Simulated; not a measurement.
Ni3Sn2S2:
```
CELL_PARAMETERS angstrom
      2.71161     1.56555     4.34232
     -2.71161     1.56555     4.34232
      0.00000    -3.13110     4.34232
ATOMIC_POSITIONS crystal
  Sn 0.50000 0.50000 0.50000
  S  0.21879 0.21879 0.21879
  S  0.78121 0.78121 0.78121
  Sn 0.00000 0.00000 0.00000
  Ni 0.00000 0.50000 0.50000
  Ni 0.50000 0.00000 0.50000
  Ni 0.50000 0.50000 0.00000
```

Relaxed with PBEsol. Special points in fractions of this cell's reciprocal vectors: Γ (0.000, 0.000, 0.000); T (0.500, 0.500, 0.500); H2 (0.747, 0.253, 0.500); H0 (0.500, -0.253, 0.253); L (0.500, 0.000, 0.000); S0 (0.377, -0.377, 0.000); S2 (0.623, 0.000, 0.377); F (0.500, 0.000, 0.500).

### Question
List the band energies nearest the Fermi level at these points for DFT-PBEsol with PAW potentials.

### Answer
In eV from the Fermi level; about four levels below and three above (degenerate sets whole), none deeper than 8.9 eV; points with the same levels are listed once.

```
k                     below                above
--  -----------------------  -------------------
Γ   -0.77 -0.43 -0.35 -0.35       0.17 3.22 3.22
T   -0.42 -0.42 -0.24 -0.24  0.88 2.64 3.20 3.20
H2  -1.36 -1.25 -0.43 -0.26       1.29 1.99 2.23
L   -1.33 -0.76 -0.34 -0.21       0.06 1.09 1.59
S0  -1.29 -1.12 -0.68 -0.10       1.30 1.45 1.97
F   -1.33 -1.30 -1.26 -0.72       0.20 0.66 2.02
```

Space group R-3m. The workflow started from an entry of the Crystallography Open Database (COD). Its standing as an ambient phase is unchecked. The PBEsol relaxation kept the symmetry of its start; its stability against distortions is not shown here. The workflow began spin-polarised and lost its moments. Scalar-relativistic: spin–orbit coupling is off unless named, which matters more the heavier the elements.

Potentials: the later of the program's two PAW sets.
